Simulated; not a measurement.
Given:

RuN2:
Space group Pnnm (No. 58); a = 4.062 Å, b = 4.858 Å, c = 2.673 Å, α = β = γ = 90.00°

```
atom  site  symmetry       x       y       z
----  ----  --------  ------  ------  ------
Ru      2a     ..2/m  0.0000  0.0000  0.0000
N       4g       ..m  0.1226  0.4075  0.0000
```

This is the PBEsol-relaxed structure.

**Question.** All from PBEsol in a plane-wave PAW code, unless another level is named. Predict the electronic character.

**Answer.** metallic (no gap).

**Question.** And the density of states at the Fermi level?

**Answer.** 0.35 states/eV per atom (mean over ±0.08 eV).

**Question.** Give the formation energy from the elements (no fitted shifts).

**Answer.** 0.18 eV/atom.

**Question.** And the gap with spin–orbit coupling?

**Answer.** none (metallic).

The workflow started from a Materials Project entry (that database holds measured and hypothetical structures alike); the Crystallography Open Database copy checked does not list it. Its standing as an ambient phase is unchecked. Symmetry was held in the PBEsol relaxation; whether a distortion lowers the energy is not shown. The run is not spin-polarised. Its formation energy is positive at this level, so the cell may be metastable or incomplete. The references are the lowest solids computed at this level, not always the standard phases (solids in place of the gases). Spin–orbit coupling is left out wherever it is not named.

Potentials: the later of the program's two PAW sets.
